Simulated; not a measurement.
Consider the following.

Starting cell, ZrO2 (space group Pnma):

```
ZrO2
1.0
    7.58045     0.00000     0.00000
    0.00000     3.39862     0.00000
    0.00000     0.00000     5.34845
Zr O
4 8
Cartesian
  6.29709   0.84965   0.77695
  1.28336   2.54896   4.57150
  5.07358   2.54896   3.45118
  2.50687   0.84965   1.89727
  0.83817   0.84965   0.57267
  6.74228   2.54896   4.77578
  2.95205   2.54896   3.24689
  4.62840   0.84965   2.10156
  2.71799   2.54896   0.68429
  4.86246   0.84965   4.66416
  1.07224   0.84965   3.35851
  6.50822   2.54896   1.98994
```

A phonon eigenvector at Γ is frozen into this cell: atom i moves by Q times the vector below, so Q is the largest atomic displacement, in Å. The cell is held.

| atom | x | y | z |
|---|---|---|---|
| Zr1 | 0.021 | 0.000 | 0.084 |
| Zr2 | -0.021 | 0.000 | -0.084 |
| Zr3 | -0.021 | 0.000 | 0.084 |
| Zr4 | 0.021 | 0.000 | -0.084 |
| O5 | 0.720 | 0.000 | -0.596 |
| O6 | -0.720 | 0.000 | 0.596 |
| O7 | -0.720 | 0.000 | -0.596 |
| O8 | 0.720 | 0.000 | 0.596 |
| O9 | -0.157 | 0.000 | 0.988 |
| O10 | 0.157 | 0.000 | -0.988 |
| O11 | 0.157 | 0.000 | 0.988 |
| O12 | -0.157 | 0.000 | -0.988 |

Method: LDA (plane waves to 420 eV, PAW, scalar-relativistic). k mesh 4×8×5 (Γ-centred), Fermi-Dirac smearing 0.05 eV. E stands for the smeared free energy. This structure of ZrO2 comes from the Materials Project and wasn't matched to a measured cell, so whether it has been observed is unchecked; the measured ambient cells at hand have space group No. 14 or 29 or 137 or 225. ZrO2 is run without spin polarisation. ZrO2 was relaxed with its symmetry unable to fall. ΔE is measured from the undisplaced structure.

The scan covers Q from -0.280 to 0.280 Å in 13 points.

Problem. Is the energy the same for displacements of ±0.280 Å, and if not, which side lies higher?

Solution. Not even: the positive side lies higher at ±0.280 Å.

Problem. What is the energy change at Q = 0.280 Å?

Solution. 5343 meV/cell.

Problem. What harmonic wavenumber does the curvature at Q = 0 give?

Solution. 529 cm⁻¹.

(A displaced cell: forces are minus the slopes of the energy, force constants its curvatures, and phonons follow from these.)
